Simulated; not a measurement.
# Zn14Sn: course of a relaxation

All numbers below come from an electronic-structure code, DFT PBE, scalar-relativistic, plane waves, PAW. Run with 420 eV cutoff, 4×4×4 k-mesh, shifted by half a step, Gaussian smearing of 0.10 eV, no spin polarisation.

What was changed: Sn after trading places with the vacancy, charge +0, atoms relaxed.


Spin polarisation was left out.

Command:

```bash
dft run input.yaml --threads 4 --pin off --max-ram 8192MiB --backend cpu --events-out ev --progress --plain --runs-dir out
```

Input:

```yaml
crystal:
  lattice:
    - [-3.9288069975, -3.9288069975, -3.9288069975]
    - [-3.9288069975, 3.9288069975, 3.9288069975]
    - [3.9288069975, 3.9288069975, -3.9288069975]
  atoms:
    - { symbol: Sn, position: [0.75, 0.25, 0.0] }
    - { symbol: Zn, position: [0.5, 0.0, 0.5] }
    - { symbol: Zn, position: [0.25, 0.0, 0.75] }
    - { symbol: Zn, position: [0.75, 0.5, 0.75] }
    - { symbol: Zn, position: [0.5, 0.25, 0.25] }
    - { symbol: Zn, position: [0.25, 0.25, 0.5] }
    - { symbol: Zn, position: [0.0, 0.25, 0.75] }
    - { symbol: Zn, position: [0.0, 0.0, 0.0] }
    - { symbol: Zn, position: [0.75, 0.75, 0.5] }
    - { symbol: Zn, position: [0.5, 0.75, 0.75] }
    - { symbol: Zn, position: [0.5, 0.5, 0.0] }
    - { symbol: Zn, position: [0.25, 0.5, 0.25] }
    - { symbol: Zn, position: [0.0, 0.5, 0.5] }
    - { symbol: Zn, position: [0.25, 0.75, 0.0] }
    - { symbol: Zn, position: [0.0, 0.75, 0.25] }
basis:
  ecutwfc: 420
  xc_grid: 2
kpoints:
  mp_grid: { grid: [4, 4, 4], shift: [0.5, 0.5, 0.5] }
hamiltonian:
  xc: pbe
scf:
  occupations: { method: gaussian, width: 0.1 }
output:
  forces: true
  stress: false
  eigenvalues: true
  write_density: true
  write_potential: true
  elf: true
  volumetric_format: npy
relax:
  adjacent_minimum: "off"
  f_tol: 0.02
  max_steps: 60
```

F is the free energy.

Steps:

| step | F − F(1) (eV) | largest force component (eV/Å) |
| --- | --- | --- |
| 1 | 0.0000 | 0.639 |
| 2 | -0.3913 | 0.222 |
| 3 | -0.4686 | 0.071 |
| 4 | -0.5147 | 0.128 |
| 5 | -0.5692 | 0.070 |
| 6 | -0.5677 | 0.129 |
| 7 | -0.5831 | 0.021 |
| 8 | -0.5847 | 0.016 |

Relaxed structure:

```yaml
crystal:
  lattice:
    - [-3.92881, -3.92881, -3.92881]
    - [-3.92881, 3.92881, 3.92881]
    - [3.92881, 3.92881, -3.92881]
  atoms:
    - { symbol: Sn, position: [0.75000, 0.19154, 0.05846] }
    - { symbol: Zn, position: [0.50260, 0.00725, 0.50060] }
    - { symbol: Zn, position: [0.23400, 0.01345, 0.72055] }
    - { symbol: Zn, position: [0.75000, 0.47749, 0.77251] }
    - { symbol: Zn, position: [0.49202, 0.28189, 0.29427] }
    - { symbol: Zn, position: [0.17572, 0.22567, 0.45006] }
    - { symbol: Zn, position: [0.99740, 0.25465, 0.74800] }
    - { symbol: Zn, position: [0.00798, 0.95573, 0.96811] }
    - { symbol: Zn, position: [0.75000, 0.77391, 0.47609] }
    - { symbol: Zn, position: [0.49202, 0.69774, 0.71013] }
    - { symbol: Zn, position: [0.50260, 0.50200, 0.99535] }
    - { symbol: Zn, position: [0.26600, 0.52945, 0.23655] }
    - { symbol: Zn, position: [0.00798, 0.53987, 0.55226] }
    - { symbol: Zn, position: [0.32428, 0.79994, 0.02433] }
    - { symbol: Zn, position: [0.99740, 0.74940, 0.24275] }
```

Symmetry: Fmm2, No. 42, orthorhombic system. Conventional cell: a = 7.858 Å, b = 11.112 Å, c = 11.112 Å, α = 90.00°, β = 90.00°, γ = 90.00°. Sn (site symmetry mm2) has 13 Zn at 2.82 to 3.18 Å as nearest neighbours. Zn (site symmetry 1) has 9 Zn at 2.62 to 2.91 Å as nearest neighbours. Zn (site symmetry m) is surrounded by 9 Zn at 2.66 to 2.92 Å and 1 Sn at 3.00 Å. Zn (site symmetry mm2) is surrounded by 8 Zn at 2.62 to 2.68 Å. Zn (site symmetry 1) is surrounded by 9 Zn at 2.67 to 2.91 Å and 1 Sn at 2.82 Å. Zn (site symmetry m) is surrounded by 10 Zn at 2.67 to 3.05 Å and 1 Sn at 3.09 Å. Zn (site symmetry mm2) is surrounded by 10 Zn at 2.68 to 2.77 Å.

The run converged. The run took 87 s on 4 threads of Intel(R) Xeon(R) Platinum 8488C (Sapphire Rapids), on a shared host, peak memory 1 GiB.